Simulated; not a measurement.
A relaxed structure of GaCo. Space group Pm-3m (No. 221), CsCl type. All values below come from PBEsol (plane waves to 420 eV, PAW, scalar-relativistic).

Space group Pm-3m (No. 221); a = b = c = 2.8400 Å, α = β = γ = 90.00°

```csv
atom,site,symmetry,x,y,z
Ga,1b,m-3m,0.5000,0.5000,0.5000
Co,1a,m-3m,0.0000,0.0000,0.0000
```

| Quantity | Result |
|---|---|
| Volume per atom | 11.45 Å³ |
| Band gap | no gap (metallic) |
| Density of states at the Fermi level | about 0.61 states/eV/atom (0.05 eV Fermi–Dirac broadening, 16×16×16 k-mesh) |
| Magnetic moment | zero (the starting moments vanished) |
| Shortest distances | Co–Ga 2.46 Å; Ga–Ga 2.84 Å; Co–Co 2.84 Å |
| k-mesh | 16×16×16 |

No spin polarisation in the result: the starting moments vanished. A magnetic state may lie lower.

The run could not lose the symmetry of its start; a randomly shaken copy of 2 atoms returns to this structure.

All atoms sit on sites fixed by symmetry, so only the cell could relax.
